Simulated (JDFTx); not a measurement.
An input for JDFTx (a modified build) (Ba(110), linear PCM (GLSSA13), water, 2 M NaF; bohr, hartree) and the course of its log:

```
lattice \
  8.2880506372 0.0000000000 0.0000000000 \
  0.0000000000 13.5872253224 0.0000000000 \
  0.0000000000 0.0000000000 57.4476741886
coords-type Lattice
ion Ba 0.0758156141 0.2500000000 -0.2354246397 0
ion Ba 0.4678207996 0.7500000000 -0.1699454780 0
ion Ba 0.8014021301 0.2500000000 -0.1012664750 0
ion Ba 0.1264736661 0.7500000000 -0.0343395010 0
ion Ba 0.4600549961 0.2500000000 0.0343395010 0
ion Ba 0.7851265321 0.7500000000 0.1012664750 0
ion Ba 0.1187078626 0.2500000000 0.1699454780 0
ion Ba 0.5107130481 0.7500000000 0.2354246397 0
ion-species pseudo/ba_pbe_v1.upf
elec-cutoff 20 100
elec-ex-corr gga-PBE
coulomb-interaction Slab 001
coulomb-truncation-embed 0 0 0
kpoint-folding 6 4 1
elec-smearing Fermi 0.01
elec-n-bands 55
electronic-scf nIterations 100 energyDiffThreshold 1e-08
fluid LinearPCM
pcm-variant GLSSA13
fluid-solvent H2O
fluid-cation Na+ 2
fluid-anion F- 2
fluid-minimize nIterations 400 knormThreshold 1e-12
wavefunction read vac.wfns
elec-initial-eigenvals vac.eigenvals
dump-name f0.$VAR
dump End State Ecomponents EigStats BandEigs Forces ElecDensity IonicPositions Fillings Kpoints Dtot FluidDebug BoundCharge FluidDensity
```

```
[one cycle in 5 is shown, and the last three; fluid-solver lines are left out]
	FillingsUpdate:  mu: -0.080805659  nElectrons: 80.000000
SCF: Cycle:  0   F: -205.462722526982560   dF: +4.188e-03   |Residual|: 2.047e-02   |deigs|: 7.911e-04
	FillingsUpdate:  mu: -0.058293162  nElectrons: 80.000000
SCF: Cycle:  5   F: -205.484456682689483   dF: -6.511e-04   |Residual|: 5.460e-03   |deigs|: 1.283e-03
	FillingsUpdate:  mu: -0.050955526  nElectrons: 80.000000
SCF: Cycle: 10   F: -205.483967040630887   dF: +8.155e-04   |Residual|: 4.660e-03   |deigs|: 1.142e-03
	FillingsUpdate:  mu: -0.059153588  nElectrons: 80.000000
SCF: Cycle: 15   F: -205.486984412854838   dF: -3.108e-04   |Residual|: 3.508e-03   |deigs|: 2.270e-04
	FillingsUpdate:  mu: -0.060282992  nElectrons: 80.000000
SCF: Cycle: 20   F: -205.487578746405688   dF: +3.536e-04   |Residual|: 3.054e-03   |deigs|: 5.668e-04
	FillingsUpdate:  mu: -0.060470982  nElectrons: 80.000000
SCF: Cycle: 25   F: -205.488147046956300   dF: -2.075e-04   |Residual|: 3.262e-03   |deigs|: 7.626e-04
	FillingsUpdate:  mu: -0.059197003  nElectrons: 80.000000
SCF: Cycle: 30   F: -205.477916322075913   dF: +6.809e-04   |Residual|: 9.390e-03   |deigs|: 9.266e-05
	FillingsUpdate:  mu: -0.059756754  nElectrons: 80.000000
SCF: Cycle: 35   F: -205.484367061209156   dF: -1.607e-04   |Residual|: 7.297e-03   |deigs|: 7.031e-04
	FillingsUpdate:  mu: -0.060771548  nElectrons: 80.000000
SCF: Cycle: 40   F: -205.487561723073327   dF: -1.553e-03   |Residual|: 4.436e-03   |deigs|: 1.911e-03
	FillingsUpdate:  mu: -0.058527906  nElectrons: 80.000000
SCF: Cycle: 45   F: -205.487171669289495   dF: +1.221e-03   |Residual|: 3.243e-03   |deigs|: 4.431e-03
	FillingsUpdate:  mu: -0.064709408  nElectrons: 80.000000
SCF: Cycle: 50   F: -205.489657462516277   dF: -2.277e-03   |Residual|: 4.500e-03   |deigs|: 3.581e-03
	FillingsUpdate:  mu: -0.065741468  nElectrons: 80.000000
SCF: Cycle: 55   F: -205.490179042560698   dF: +1.737e-05   |Residual|: 3.186e-03   |deigs|: 3.433e-04
	FillingsUpdate:  mu: -0.063166871  nElectrons: 80.000000
SCF: Cycle: 60   F: -205.488882448316076   dF: +4.159e-04   |Residual|: 2.851e-03   |deigs|: 3.954e-04
	FillingsUpdate:  mu: -0.064419548  nElectrons: 80.000000
SCF: Cycle: 65   F: -205.489999509122555   dF: +2.486e-05   |Residual|: 2.854e-03   |deigs|: 5.868e-05
	FillingsUpdate:  mu: -0.064956307  nElectrons: 80.000000
SCF: Cycle: 70   F: -205.490281017448098   dF: +9.301e-05   |Residual|: 3.361e-03   |deigs|: 2.586e-04
	FillingsUpdate:  mu: -0.060352208  nElectrons: 80.000000
SCF: Cycle: 75   F: -205.488322129663658   dF: +6.543e-04   |Residual|: 4.588e-03   |deigs|: 1.768e-03
	FillingsUpdate:  mu: -0.063361494  nElectrons: 80.000000
SCF: Cycle: 80   F: -205.489796032923181   dF: -3.277e-04   |Residual|: 2.093e-03   |deigs|: 4.430e-04
	FillingsUpdate:  mu: -0.060811367  nElectrons: 80.000000
SCF: Cycle: 85   F: -205.488456859747515   dF: +1.005e-03   |Residual|: 2.953e-03   |deigs|: 1.879e-03
	FillingsUpdate:  mu: -0.062266927  nElectrons: 80.000000
SCF: Cycle: 90   F: -205.479617456251106   dF: +7.718e-03   |Residual|: 7.706e-03   |deigs|: 2.851e-03
	FillingsUpdate:  mu: -0.062815666  nElectrons: 80.000000
SCF: Cycle: 95   F: -205.484367279857281   dF: -9.849e-03   |Residual|: 7.341e-03   |deigs|: 1.122e-03
	FillingsUpdate:  mu: -0.062166282  nElectrons: 80.000000
SCF: Cycle: 97   F: -205.468135219982315   dF: -5.116e-02   |Residual|: 1.154e-02   |deigs|: 3.257e-03
	FillingsUpdate:  mu: -0.060511637  nElectrons: 80.000000
SCF: Cycle: 98   F: -205.444333500535322   dF: +2.380e-02   |Residual|: 1.516e-02   |deigs|: 2.011e-03
	FillingsUpdate:  mu: -0.050840460  nElectrons: 80.000000
SCF: Cycle: 99   F: -205.467703984382013   dF: -2.337e-02   |Residual|: 1.251e-02   |deigs|: 9.013e-03
SCF: None of the convergence criteria satisfied after 100 iterations.
IonicMinimize: Iter:   0  F: -205.467703984382013  |grad|_K:  0.000e+00
IonicMinimize: Converged (|grad|_K<1.000000e-04).
```

This run gave no converged result. The electronic loop ended without meeting its threshold, so the last energy, levels and forces aren't results.
